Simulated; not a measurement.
Here is the system:

TaW3:
```yaml
crystal:
  lattice:
    - [4.04225, 0.00000, 0.00000]
    - [0.00000, 4.04225, 0.00000]
    - [0.00000, 0.00000, 4.04225]
  atoms:
    - { symbol: W, position: [0.00000, 0.50000, 0.50000] }
    - { symbol: W, position: [0.50000, 0.50000, 0.00000] }
    - { symbol: W, position: [0.50000, 0.00000, 0.50000] }
    - { symbol: Ta, position: [0.00000, 0.00000, 0.00000] }
```

This is the PBEsol-relaxed structure.

Question: All from plane-wave PAW PBEsol, unless another level is named. Estimate the highest zone-centre frequency.

Answer: 198 cm⁻¹.

Question: Give the bulk modulus (Birch–Murnaghan fit).

Answer: 271 GPa.

Question: Predict the elastic constants (relaxed ions, GPa).

Answer: C11 = 0.4, C12 = 408, C44 = -149.

Space group Pm-3m (Cu3Au type). A made-up cell: these elements were put on the sites of a structure type; neither database checked (COD, Materials Project) lists it. Its standing as an ambient phase is unchecked. The cell was relaxed with PBEsol under the symmetry of its start. At this level the phase is mechanically unstable. No spin polarisation was allowed. As this level gives no gap, shear constants depend on the k-mesh and smearing (Fermi–Dirac, 0.1 eV here). As this level gives no gap, phonon frequencies hold no LO–TO term and depend on the k-mesh and smearing (Fermi–Dirac, 0.1 eV here). Spin–orbit coupling is left out wherever it is not named.

Potentials: the earlier of the program's two PAW sets. The files were generated under PBE; for other functionals the program regenerates the frozen cores, and for LDA and PBEsol the local potential too.
